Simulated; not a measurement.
MoSe$_{2}$:
```xyz
6
Lattice="3.3078 0.0000 0.0000 -1.6539 2.8646 0.0000 0.0000 0.0000 13.1682" Properties=species:S:1:pos:R:3 pbc="T T T"
Mo     0.0000     1.9097     3.2920
Mo     1.6539     0.9549     9.8761
Se     0.0000     1.9097     8.2208
Se     1.6539     0.9549     1.6367
Se     1.6539     0.9549     4.9473
Se     0.0000     1.9097    11.5314
```

Relaxed with r²SCAN+D4. Special points in fractions of this cell's reciprocal vectors: Γ (0.000, 0.000, 0.000); M (0.500, 0.000, 0.000); K (0.333, 0.333, 0.000); A (0.000, 0.000, 0.500); L (0.500, 0.000, 0.500); H (0.333, 0.333, 0.500).

### Question
List the band energies nearest the valence-band maximum at these points for the unnamed program at the r²SCAN+D4 with spin–orbit coupling level (PAW).

### Answer
In eV from the valence-band maximum; about four levels below and three above (degenerate sets whole), none deeper than 8.9 eV; points with the same levels are listed once.

```tsv
k	below	above
Γ	-0.98 -0.98 0.00 0.00	2.45 2.45 2.50 2.50
M	-1.09 -1.09 -1.08 -1.08	1.59 1.59 1.63 1.63
K	-0.53 -0.53 -0.28 -0.28	1.14 1.14 1.16 1.16
A	-0.21 -0.21 -0.21 -0.21	2.47 2.47 2.47 2.47
L	-1.10 -1.10 -1.10 -1.10	1.61 1.61 1.61 1.61
H	-0.51 -0.51 -0.32 -0.32	1.15 1.15 1.17 1.17
```

Space group P6_3/mmc. The r²SCAN+D4 relaxation kept the symmetry of its start; of distortions, only those at the zone centre were tested. The run is not spin-polarised.

Potentials: the later of the program's two PAW sets.
